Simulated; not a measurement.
# CSe2I2, single run

The input file (plane waves):

```yaml
crystal:
  lattice:
    - [0.0, 0.0, 6.347403]
    - [7.266457, 0.0, 0.0]
    - [3.633229, 6.35005, -3.173702]
  atoms:
    - { symbol: I, position: [0.84922, 0.29914, 0.69844], spin: 2.0 }
    - { symbol: I, position: [0.15078, 0.70086, 0.30156] }
    - { symbol: I, position: [0.65078, 0.99758, 0.30156] }
    - { symbol: I, position: [0.34922, 0.00242, 0.69844] }
    - { symbol: Se, position: [0.59013, 0.58214, 0.18026] }
    - { symbol: Se, position: [0.40987, 0.41786, 0.81974] }
    - { symbol: Se, position: [0.90987, 0.7624, 0.81974] }
    - { symbol: Se, position: [0.09013, 0.2376, 0.18026] }
    - { symbol: C, position: [0.25, 0.5, 0.0] }
    - { symbol: C, position: [0.75, 0.5, 0.0] }
  symmetry: { tolerance: 0.0003 }
kpoints:
  mp_grid: { grid: [3, 3, 3], shift: [0, 0, 0] }
scf:
  occupations: { method: fermi_dirac, width: 0.1113 }
  max_iter: 100
hamiltonian:
  pseudopotentials: { kind: paw }
  xc: pbe
basis:
  ecutwfc: 420
output:
  forces: true
  stress: true
  eigenvalues: true
```

Launch command:

```bash
dft run input.yaml --threads 1 --pin off --max-ram 2560MiB --backend cpu --events-out ev --progress --plain --runs-dir out
```

Origin of the cell: a known structure type with other elements, at an estimated volume, so it need not be a known compound.

Output:

```
Error: inconsistent input (magnetization.spin_polarized): false but per-atom `spin:`, `per_species`, `initial_magnetization`, `magnetic_field`, or `spin_locking` is set
```

Task: Why did it fail?

Result: It holds a moment without spin polarisation: `magnetization` left out; `crystal.atoms[0].spin` typed as 2.0. The input was rejected before any iteration.

The run behind this (10 atoms in its input) lasted 0.02 s of wall time on one thread of Arm Neoverse V2. The host was shared with other jobs. The program was a development build.
